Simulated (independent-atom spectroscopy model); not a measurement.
**BaZn₂Sn₂: ion backscattering**

Material: BaZn₂Sn₂, density 6.736 g/cm³ (from a cell in the Crystallography Open Database). Calculated for a thin film: kinematic factor at the mean atomic weight, Rutherford cross section in the laboratory frame with L'Ecuyer screening, area = atoms × cross section. Energy loss, isotope splitting and nuclear resonances are left out, resolution is ideal, and atoms about as light as the ion give no peak.

Conditions: 1.5 MeV ⁴He ions, scattering angle 170°.

```csv
energy (keV),assignment,relative intensity,kinematic factor,cross section (b/sr)
1176,Zn,36.0,0.7840,2.08
1312,Sn,100.0,0.8747,5.76
1336,Ba,62.6,0.8907,7.22
```

Question: How do the shares of the listed intensity compare with the atomic fractions?

Answer: Sn: 50.3 % of the intensity, 40.0 % of the atoms; Ba: 31.5 % of the intensity, 20.0 % of the atoms; Zn: 18.1 % of the intensity, 40.0 % of the atoms. The Rutherford cross section grows roughly as Z².
